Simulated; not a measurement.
## PaSi2 (MoSi2-type structure)

Computed with an electronic-structure code (plane waves, PAW, 420 eV cutoff): PBE, scalar-relativistic, collinear spin, 12×12×12 k-mesh, Gaussian smearing of 0.05 eV; PAW files: the program's generated set soft_2.

```
CELL_PARAMETERS angstrom
-1.99652 1.99652 3.93784
1.99652 -1.99652 3.93784
1.99652 1.99652 -3.93784
ATOMIC_POSITIONS crystal
Pa 0.00000 0.00000 0.00000
Si 0.35749 0.35749 0.00000
Si 0.64251 0.64251 0.00000
```

The structure was built from a prototype; whether the compound forms in it isn't claimed.

Magnetic state: non-magnetic, site spin moments none.

The cell is relaxed to zero pressure at this level.

The cell has space group I4/mmm (read at 0.01 Å). In it the stress is -0.01, -0.01, 0.00, 0.00, 0.00, 0.00 GPa and the largest force component 0.010 eV/Å. Each change below starts from this cell, without further relaxation. Stress is in GPa, positive in compression, in the order xx, yy, zz, yz, xz, xy; energies are counted from the cell above and are free energies with the smearing's entropy, which match forces and stress in a metal.

**Question.** What happens when atom 3 (Si) is moved by 0.12 Å along x?

**Answer.** The energy changes by 22.9 meV per cell, and the force on it along the shift is -0.379 eV/Å (−F/u = 3.16 eV/Å²). Stress: 0.13, 0.29, 0.13, 0.00, -1.49, 0.00.
| atom | Fx (eV/Å) | Fy | Fz |
| --- | --- | --- | --- |
| Pa1 | 0.480 | 0.000 | -0.055 |
| Si2 | -0.101 | 0.000 | 0.015 |
| Si3 | -0.379 | 0.000 | 0.040 |

**Question.** One atom was moved along a Cartesian axis, and these forces appeared. Which atom, and about how far?
```tsv
atom	Fx (eV/Å)	Fy	Fz
Pa1	0.000	0.480	0.055
Si2	0.000	-0.379	-0.040
Si3	0.000	-0.101	-0.015
```

**Answer.** Atom 2 (Si) is moved by 0.12 Å along y; the energy changes by 22.9 meV per cell.

**Question.** What stress follows from an engineering strain of 1 % in yy, atoms carried along?

**Answer.** -1.06, -1.30, -0.22, 0.00, 0.00, 0.00 GPa; the energy changes by 2.6 meV per cell.
```
atom  Fx (eV/Å)     Fy      Fz
 Pa1      0.000  0.000   0.000
 Si2      0.000  0.000   0.027
 Si3      0.000  0.000  -0.027
```
The change of the stress over the strain gives a clamped-atom stiffness of about 129 GPa for this component, a secant value that lies under the elastic constant in tension and over it in compression, by several per cent for each per cent of strain.
In a harmonic crystal the energy would rise by V(½Cε² − σ₀ε), with σ₀ the stress of the unstrained cell, = 2.6 meV, which matches.

**Question.** A single strain component, atoms carried along, gave the stress -0.81, -0.81, -8.89, 0.00, 0.00, 0.00. Which component, and about how large?

**Answer.** An engineering strain of 3 % in zz; the energy changes by 55.8 meV per cell.

**Question.** All atoms and the cell are disturbed at random:
```
CELL_PARAMETERS angstrom
-1.99112 1.99768 3.99542
1.95850 -1.99588 3.97797
2.01457 2.01933 -3.99451
ATOMIC_POSITIONS crystal
Pa 0.96192 0.98769 0.96474
Si 0.32225 0.32696 0.95636
Si 0.71583 0.68535 0.07891
```
Give the energy change, the stress and the forces.

**Answer.** 418.1 meV per cell; stress -1.33, -2.64, -1.27, -4.66, -2.61, 0.30 GPa.
| atom | Fx (eV/Å) | Fy | Fz |
| --- | --- | --- | --- |
| Pa1 | 0.095 | 0.694 | 0.623 |
| Si2 | 0.026 | -0.223 | 1.329 |
| Si3 | -0.122 | -0.470 | -1.952 |

**Question.** All atoms and the cell are disturbed at random:
```xyz
3
Lattice="-2.0094 2.0693 3.9689 2.0025 -1.9636 3.9119 1.9949 1.9492 -3.9154" Properties=species:S:1:pos:R:3 pbc="T T T"
Pa   -0.0425   -0.0575    0.1019
Si    0.0927    0.1275    2.7672
Si   -0.0571    0.0356    5.0117
```
Give the energy change, the stress and the forces.

**Answer.** 138.3 meV per cell; stress -0.69, -0.78, 2.93, 2.03, 2.07, 1.11 GPa.
| atom | Fx (eV/Å) | Fy | Fz |
| --- | --- | --- | --- |
| Pa1 | 0.345 | 0.534 | -1.301 |
| Si2 | -0.281 | -0.195 | 0.768 |
| Si3 | -0.064 | -0.339 | 0.533 |

These numbers lack spin–orbit coupling. The run wasn't fully tested for a lower electronic state.

Cost: 7 timed runs behind this (inputs of 3 atoms) needed 11 to 94 s of wall time each (median 37 s), on 2 threads of AMD EPYC 9R45 (Zen 5). Launch command: `dft run input.yaml --threads 2 --pin off --max-ram 3072MiB --backend cpu --events-out ev --progress --plain --runs-dir out`. The hosts were shared with other jobs. The program was a development build.
